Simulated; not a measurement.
Starting cell, TiSi$_{2}$ (C54 type, space group Fddd):

```
CELL_PARAMETERS angstrom
      0.00000     4.13243     4.28241
      2.40310     0.00000     4.28241
      2.40310     4.13243     0.00000
ATOMIC_POSITIONS crystal
  Si 0.66301 0.33699 0.66301
  Si 0.33699 0.66301 0.33699
  Si 0.58699 0.91301 0.58699
  Si 0.91301 0.58699 0.91301
  Ti 0.00000 0.00000 0.00000
  Ti 0.25000 0.25000 0.25000
```

In each cell atom 6 (Ti, nearest neighbour Si at 2.558 Å; its periodic images, 4.8 Å or more away, move with it) moves by s·(0.000, 0.000, 1.000) (along Cartesian z), the rest being held.

Method: PBE (plane waves to 420 eV, PAW, scalar-relativistic). k mesh 10×10×10 (Γ-centred), Fermi-Dirac smearing 0.05 eV. Energies are smeared free energies. With partly filled bands, energies and forces of such displacements shift with the k mesh and the smearing. The PAW data are the program's earlier set. TiSi2 is run without spin polarisation. TiSi2 was relaxed with its symmetry unable to fall. ΔE is measured from the undisplaced structure. The last digit holds for this mesh only.

```
s (Å)   ΔE (meV/cell)
------  -------------
-0.510         2137.1
-0.408         1304.3
-0.306          704.6
-0.204       withheld
-0.102           74.6
0.000             0.0
0.102            74.6
0.204        withheld
0.306           704.6
0.408          1304.3
0.510          2137.1
```

Q: Fit an even polynomial form (powers 2, 4, 6) to the given rows and predict ΔE at s = 0.204.

A: Least squares on the 9 given rows: ΔE = (7110)·s² + (4537)·s⁴ + (-1089)·s⁶, in meV/cell with s in Å; root-mean-square residual 0.07 meV/cell. At 0.204 the fit gives 303.7 meV/cell; the calculation gives 303.8 meV/cell, so the interpolation is off by -0.1 (-0.0 %). The quadratic term alone would give 295.9 meV/cell.

(For displaced atoms, the force is minus the slope of the energy, and its curvature is a force constant, which sets phonon frequencies.)
